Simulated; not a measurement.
**RbNa$_{2}$BO$_{3}$ squeezed and stretched**

A database entry relaxed whole under r2SCAN (Pmmn):

```
Rb Na B O
1.0
     5.66739    0.00000    0.00000
     0.00000    6.08467    0.00000
     0.00000    0.00000    5.52479
Rb Na B O
2 4 2 6
Direct
  0.50000 0.50000 0.11057
  0.00000 0.00000 0.88943
  0.50000 0.23123 0.63447
  0.50000 0.76877 0.63447
  0.00000 0.73123 0.36553
  0.00000 0.26877 0.36553
  0.50000 0.00000 0.21357
  0.00000 0.50000 0.78643
  0.71010 0.00000 0.34528
  0.28990 0.00000 0.34528
  0.78990 0.50000 0.65472
  0.21010 0.50000 0.65472
  0.50000 0.00000 0.96434
  0.00000 0.50000 0.03566
```

The cell was scaled uniformly, its shape held, and the atoms relaxed at each volume with plane-wave PAW DFT (r2SCAN, 500 eV, 6×6×6 Γ-centred mesh, fermi-dirac occupations of width 0.020 eV; no spin, no spin-orbit coupling). One row is withheld.

```tsv
volume (Å³/atom)	energy over the lowest (meV/atom)	pressure (GPa)	gap over mesh and path (eV)
12.792	9.5	3.97	4.219
13.064	4.1	2.49	4.089
13.336	?	?	?
13.608	0.0	0.00	3.842
13.881	0.9	-1.03	3.725
14.153	3.4	-1.94	3.613
14.425	7.4	-2.75	3.505
```

Q: Fit the pressures of the other rows to the third-order Birch-Murnaghan form.

A: With f = [(V₀/V)^(2/3) − 1]/2 and P = 3B₀f(1 + 2f)^(5/2)[1 + 3(B₀′ − 4)f/2], least squares gives V₀ = 13.61 Å³ an atom, B₀ = 54.8 GPa and B₀′ = 5.1; the rows miss the fit by less than 0.01 GPa. The slope of the energies differs from these pressures by less than 0.05 GPa.

Q: How does the gap move with volume?

A: A parabola in ln(V/V₀) through the other rows has the slope dE_g/d ln V = -5.9 eV at V₀, so by B₀ the gap moves by +108 meV a GPa at this fixed shape: it widens under pressure.

Q: What does the withheld row hold?

A: The fit gives 1.17 GPa at 13.336 Å³; the run gave 1.17 GPa and 1.0 meV an atom. Its gap is 3.964 eV, against 3.963 eV from the parabola.

Caveats: the shape of the cell was held, so B₀ is an upper bound where the axes differ in stiffness; 0 K, fixed nuclei; the symmetry was kept, and this need not be the phase that is stable at 0 K; one mesh for all volumes; r2SCAN gaps lie as a rule under measured ones; the slope of the gap can be off by tens of per cent, more where shallow d levels or spin-orbit coupling act on the edges; pressure is positive in compression.

Timing: 8 timed runs behind this (inputs of 14 atoms) needed 21 to 42 s of wall time each (median 37 s), on 4 threads of AMD EPYC 9R45 (Zen 5). Launch command: `dft run input.yaml --threads 4 --pin off --max-ram 10240MiB --backend cpu --events-out ev --progress --plain --runs-dir out`. The hosts were shared with other jobs. The program was a development build.
